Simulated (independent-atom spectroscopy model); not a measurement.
Microprobe k-ratios of TbCo₅

Material: TbCo₅, density 8.925 g/cm³ (from a cell in the Crystallography Open Database). Simulated microprobe data: single-scattering Monte Carlo (8000 tracks, Dirac elastic cross sections, Joy-Luo stopping), k-ratios against notional pure-element standards, absorption on the way out, no fluorescence or Coster-Kronig feeding. H to Be give no line.

Input settings:

```yaml
task: "epma"
elements: ["Tb", "Co"]
counts: [1, 5]
density: 8.925   # g/cm^3
beam_energy: 20.0   # keV
take_off_angle: 40   # deg
```

Beam 20 keV at normal incidence, take-off angle 40°.

| line | mass share (%) | k-ratio | k / mass fraction | escaping fraction | mean depth (nm) |
| --- | --- | --- | --- | --- | --- |
| Tb Lα | 35.0 | 0.320 | 0.91 | 0.96 | 260 |
| Co Kα | 65.0 | 0.679 | 1.05 | 0.97 | 250 |

Run: 0.68 s of CPU time on 1 thread of Intel(R) Xeon(R) Processor @ 2.60GHz (shared host), peak memory 0.87 GiB. The time includes the standards where they had not yet been cached.
